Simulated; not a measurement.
BIr (CsCl type), relaxed with PBEsol (plane waves, PAW): a = 2.7136 Å, b = 2.7136 Å, c = 2.7136 Å, α = 90.00°, β = 90.00°, γ = 90.00°.

- ΔH_f (eV/atom): 0.09
- B₀ by P(V) fit (GPa): 368

### Question
The same phase is relaxed and computed with r²SCAN in the same code. What are the cell and these values now?

### Answer
a = b = c = 2.7227 Å, α = β = γ = 90.00°.

ΔH_f (eV/atom): 0.18
B₀ by P(V) fit (GPa): 362

Constructed cells (a structure type filled with these elements, in neither database checked): BIr, CsCl type. Unstable at this level: BIr, CsCl type with PBEsol; BIr, CsCl type with r²SCAN. All cells were relaxed under the symmetry of their starts (and spin orders); stability against distortions was not tested throughout. Rows with no word on spin ran without spin polarisation. Spin–orbit coupling is left out wherever it is not named.

Potentials: the earlier of the program's two PAW sets. The files were generated under PBE; for other functionals the program regenerates the frozen cores, and for LDA and PBEsol the local potential too.

The program is a plane-wave DFT code.

Formation energies count from the lowest solids of the elements computed at the same level, not from gases.
